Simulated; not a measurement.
Given:

InRu$_{3}$N:
```xyz
5
Lattice="4.0366 0.0000 0.0000 0.0000 4.0366 0.0000 0.0000 0.0000 4.0366" Properties=species:S:1:pos:R:3 pbc="T T T"
In     0.0000     0.0000     0.0000
Ru     0.0000     2.0183     2.0183
Ru     2.0183     0.0000     2.0183
Ru     2.0183     2.0183     0.0000
N      2.0183     2.0183     2.0183
```

This is the PBEsol-relaxed structure.

Problem. All from DFT-PBEsol with PAW potentials, unless another level is named. Predict the electronic character.

Solution. metallic (no gap).

Problem. And the density of states at the Fermi level?

Solution. 0.58 states/eV per atom (mean over ±0.08 eV).

Problem. And the formation energy from the elements (no fitted shifts)?

Solution. 0.044 eV/atom.

Problem. Predict the gap with spin–orbit coupling.

Solution. none (metallic).

Space group Pm-3m (anti-perovskite). The start of the workflow was typed in or built on a structure type; neither database checked (COD, Materials Project) lists it. Whether it is the stable phase at ambient conditions was not checked. The cell was relaxed with PBEsol under the symmetry of its start; its stability against distortions is not shown here. The workflow began spin-polarised and lost its moments. The references are the lowest solids computed at this level, not always the standard phases (solids in place of the gases). Scalar-relativistic: spin–orbit coupling is off unless named, which matters more the heavier the elements.

Potentials: the earlier of the program's two PAW sets. The files were generated under PBE; for other functionals the program regenerates the frozen cores, and for LDA and PBEsol the local potential too.
